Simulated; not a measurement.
Pt$_{3}$W: computed property card

Pt3W:
```cif
data_Pt3W
_chemical_formula_sum 'Pt3 W1'
_space_group_name_H-M_alt 'Pm-3m'
_space_group_IT_number 221
_space_group_name_Hall '-P 4 2 3'
_cell_length_a 3.92282
_cell_length_b 3.92282
_cell_length_c 3.92282
_cell_angle_alpha 90.000
_cell_angle_beta 90.000
_cell_angle_gamma 90.000
loop_
_atom_site_label
_atom_site_type_symbol
_atom_site_symmetry_multiplicity
_atom_site_Wyckoff_symbol
_atom_site_fract_x
_atom_site_fract_y
_atom_site_fract_z
_atom_site_occupancy
Pt1 Pt 3 c 0.00000 0.50000 0.50000 1
W1 W 1 a 0.00000 0.00000 0.00000 1
```

Space group Pm-3m (No. 221), Cu3Au type; conventional cell a = b = c = 3.9228 Å, α = β = γ = 90.00°.

Method: PBEsol in a plane-wave PAW code. Structure relaxed to zero pressure with the same functional. Other levels are named where they apply.

### Cell and energy

* **Volume per atom**: 15.09 Å³
* **Density**: 21.16 g/cm³
* **Formation energy from the elements (no fitted shifts)**: -5.5 kJ/mol of atoms

### Electronic structure

- Electronic character = metallic (no gap)
- Density of states at the Fermi level = 1.8 states/eV per atom (mean over ±0.08 eV)
- Gap with spin–orbit coupling = none (metallic)

### Mechanics

- Bulk modulus (Birch–Murnaghan fit): 3060 kbar
- Pressure derivative B′: 5.0
- Elastic constants (relaxed ions, GPa): C11 = 404, C12 = 258, C44 = 112
- Mechanical stability: stable (all eigenvalues of C positive)
- Hill bulk and shear moduli: 307 and 94.3 GPa
- Young's modulus: 257 GPa
- Poisson's ratio: 0.36
- Debye temperature from the elastic constants: 286 K

### Phonons

Highest zone-centre frequency: 161 cm⁻¹
Zone-centre stability: no imaginary mode at Γ

A made-up cell: these elements were put on the sites of a structure type; neither database checked (COD, Materials Project) lists it. Whether it is the stable phase at ambient conditions was not checked. Symmetry was held in the PBEsol relaxation. The run is not spin-polarised. As this level gives no gap, shear constants depend on the k-mesh and smearing (Fermi–Dirac, 0.1 eV here). As this level gives no gap, phonon frequencies hold no LO–TO term and depend on the k-mesh and smearing (Fermi–Dirac, 0.1 eV here). The references are the lowest solids computed at this level, not always the standard phases. Scalar-relativistic: spin–orbit coupling is off unless named, which matters more the heavier the elements.

Potentials: the earlier of the program's two PAW sets. The files were generated under PBE; for other functionals the program regenerates the frozen cores, and for LDA and PBEsol the local potential too.
